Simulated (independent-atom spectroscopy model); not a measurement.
Simulated: angle-resolved photoelectron peak ratio of a uniform film on a substrate, with effective attenuation lengths from TPP-2M inelastic mean free paths (nominal band gaps) corrected for elastic scattering by the single-scattering albedo, Dirac-Hartree-Slater cross sections, magic-angle geometry in the dipole approximation. Angles are from the surface normal. Film NiO (6.15 g/cm³) on InP (4.81 g/cm³), photon energy 1486.7 eV, peaks Ni 2p3/2 (film) and In 3d5/2 (substrate).

Attenuation lengths: 1.06 nm for the film peak in the film, 1.61 nm for the substrate peak in the film and 1.98 nm in the substrate.

Problem. The model is R = R∞·[1 − exp(−d/(L_f cos θ))]/exp(−d/(L_s cos θ)), with L_f and L_s the lengths of the film and substrate peaks in the film, and R∞ = 1.440 the ratio of the two bulk signals. How thick is the film?

```
emission angle (°)  film/substrate ratio
                 0                  14.9
                10                  15.5
                20                  17.4
                30                  21.7
                40                  31.2
                45                  40.5
                50                  56.7
                55                  88.6
```

Solution. d = 3.8 nm. At normal emission 1 − exp(−d/L_f) = 0.973 and exp(−d/L_s) = 0.0941, which gives R ≈ 14.9.
